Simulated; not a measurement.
**CoSi3 and its competing phases**

Method: DFT PBE, scalar-relativistic, plane waves, PAW. All cells share a 420 eV cutoff and Γ-centred k meshes spaced at most about 0.3 Å⁻¹ (about 0.25 or finer for metals, 2π included). No spin polarisation.

The zero of energy is the elements' standard structures at the same level; no fitted shifts are applied.

All energies are static (0 K, no zero-point motion).

The competitors are the elements and 3 reference phases of this chemical system (from databases or known types: Co2Si, CoSi, CoSi2), relaxed at the same level; other known phases may be missing.

The candidate was reached from: 4-, 6-connected net, elements by coordination.

Space group P6/mmm (No. 191). a = 7.452 Å, b = 7.452 Å, c = 2.603 Å, α = 90.00°, β = 90.00°, γ = 120.00°
```tsv
atom	site	symmetry	x	y	z
Co	2c	-6m2	0.3333	0.6667	0.0000
Si	6m	mm2	0.8139	0.1861	0.5000
```

Q: Where does it stand against these competitors?

A: Not stable. Its formation energy is -0.123 eV/atom. The lowest competing mixture at this composition is this:

```json
{"phase": "Si", "space group": "-", "source": "element", "share of atoms": "0.2500", "ΔE_f (eV/atom)": "-0.0007"}
{"phase": "CoSi2", "space group": "Fm-3m (No. 225)", "source": "COD", "share of atoms": "0.7500", "ΔE_f (eV/atom)": "-0.468"}
```

The lowest database cell of Si (-0.0007) lies slightly below the reference, hence the non-zero entry.

The mixture lies at -0.351 eV/atom, and the candidate lies 0.23 eV/atom above it. The candidate matches no cell in the subsets of the Crystallography Open Database and the Materials Project at hand. The margin is far too high for a likely synthesis. It holds Si–Si units of three or more atoms (shortest 2.40 Å).
